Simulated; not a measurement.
Property card for BRh

BRh:
```cif
data_BRh
_chemical_formula_sum 'Rh1 B1'
_space_group_name_H-M_alt 'P 1'
_space_group_IT_number 1
_cell_length_a 2.68050
_cell_length_b 2.68050
_cell_length_c 2.68050
_cell_angle_alpha 90.000
_cell_angle_beta 90.000
_cell_angle_gamma 90.000
loop_
_space_group_symop_operation_xyz
  'x, y, z'
loop_
_atom_site_label
_atom_site_type_symbol
_atom_site_fract_x
_atom_site_fract_y
_atom_site_fract_z
_atom_site_occupancy
Rh1 Rh 0.00000 0.00000 0.00000 1
B1 B 0.50000 0.50000 0.50000 1
```

Space group Pm-3m (No. 221), CsCl type; conventional cell a = b = c = 2.6805 Å, α = β = γ = 90.00°.

Method: plane-wave PAW PBEsol. The cell and atoms are relaxed at this level. Other levels are named where they apply.

### Cell and energy

Volume per atom: 9.63 Å³
Density: 9.80 g/cm³
Formation energy from the elements (no fitted shifts): -0.058 eV/atom

### Electronic structure

* **Electronic character**: metallic (no gap)
* **Density of states at the Fermi level**: 0.30 states/eV per atom (mean over ±0.08 eV)
* **Gap with spin–orbit coupling**: none (metallic)

### Mechanics

- Bulk modulus (Birch–Murnaghan fit): 323 GPa
- Pressure derivative B′: 4.6
- Elastic constants (relaxed ions, GPa): C11 = 636, C12 = 167, C44 = 0.3
- Mechanical stability: marginal (the smallest eigenvalue of C is near zero)

### Phonons

- Zone-centre stability = unstable, softest mode 179i cm⁻¹

A made-up cell: these elements were put on the sites of a structure type; neither database checked (COD, Materials Project) lists it. Whether it is the stable phase at ambient conditions was not checked. The cell was relaxed with PBEsol under the symmetry of its start. No spin polarisation was allowed. As this level gives no gap, shear constants depend on the k-mesh and smearing (Fermi–Dirac, 0.1 eV here). As this level gives no gap, phonon frequencies hold no LO–TO term and depend on the k-mesh and smearing (Fermi–Dirac, 0.1 eV here). The references are the lowest solids computed at this level, not always the standard phases. Scalar-relativistic: spin–orbit coupling is off unless named, which matters more the heavier the elements.

Potentials: the earlier of the program's two PAW sets. The files were generated under PBE; for other functionals the program regenerates the frozen cores, and for LDA and PBEsol the local potential too.
